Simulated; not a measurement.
## BeMo₂: computed property card

BeMo₂:
```cif
data_Be2Mo4
_chemical_formula_sum 'Mo4 Be2'
_space_group_name_H-M_alt 'P 1'
_space_group_IT_number 1
_cell_length_a 5.06895
_cell_length_b 5.06895
_cell_length_c 5.06895
_cell_angle_alpha 60.000
_cell_angle_beta 60.000
_cell_angle_gamma 60.000
loop_
_space_group_symop_operation_xyz
  'x, y, z'
loop_
_atom_site_label
_atom_site_type_symbol
_atom_site_fract_x
_atom_site_fract_y
_atom_site_fract_z
_atom_site_occupancy
Mo1 Mo 0.62500 0.62500 0.62500 1
Mo2 Mo 0.12500 0.62500 0.62500 1
Mo3 Mo 0.62500 0.12500 0.62500 1
Mo4 Mo 0.62500 0.62500 0.12500 1
Be1 Be 0.25000 0.25000 0.25000 1
Be2 Be 0.00000 0.00000 0.00000 1
```

Space group Fd-3m (No. 227), cubic Laves (MgCu2 type); conventional cell a = b = c = 7.169 Å, α = β = γ = 90.00°.

Method: DFT-PBEsol with PAW potentials. Geometry: relaxed at this level of theory. Other levels are named where they apply.

### Cell and energy

- Volume per atom = 15.35 Å³
- Density = 7.25 g/cm³
- Formation energy from the elements (no fitted shifts) = 841 meV/atom

### Electronic structure

Electronic character: metallic (no gap)
Density of states at the Fermi level: 0.88 states/eV per atom (mean over ±0.08 eV)
Gap with spin–orbit coupling: none (metallic)

### Mechanics

* **Bulk modulus (Birch–Murnaghan fit)**: 175 GPa
* **Pressure derivative B′**: 3.9
* **Elastic constants (relaxed ions, GPa)**: C11 = 200, C12 = 163, C44 = 54.1
* **Mechanical stability**: stable (all eigenvalues of C positive)
* **Hill bulk and shear moduli**: 176 and 35.2 GPa
* **Young's modulus**: 99.0 GPa
* **Poisson's ratio**: 0.41
* **Debye temperature from the elastic constants**: 299 K

### Phonons

- Highest zone-centre frequency: 338 cm⁻¹
- Zone-centre stability: unstable, softest mode 43i cm⁻¹

The cell is a constructed one: a structure type filled with these elements; neither database checked (COD, Materials Project) lists it. Whether it is the stable phase at ambient conditions was not checked. Symmetry was held in the PBEsol relaxation; phonons show weakly imaginary modes. No spin polarisation was allowed. As this level gives no gap, shear constants depend on the k-mesh and smearing (Fermi–Dirac, 0.1 eV here). As this level gives no gap, phonon frequencies hold no LO–TO term and depend on the k-mesh and smearing (Fermi–Dirac, 0.1 eV here). The references are the lowest solids computed at this level, not always the standard phases. Spin–orbit coupling is left out wherever it is not named.

Potentials: the earlier of the program's two PAW sets. The files were generated under PBE; for other functionals the program regenerates the frozen cores, and for LDA and PBEsol the local potential too.
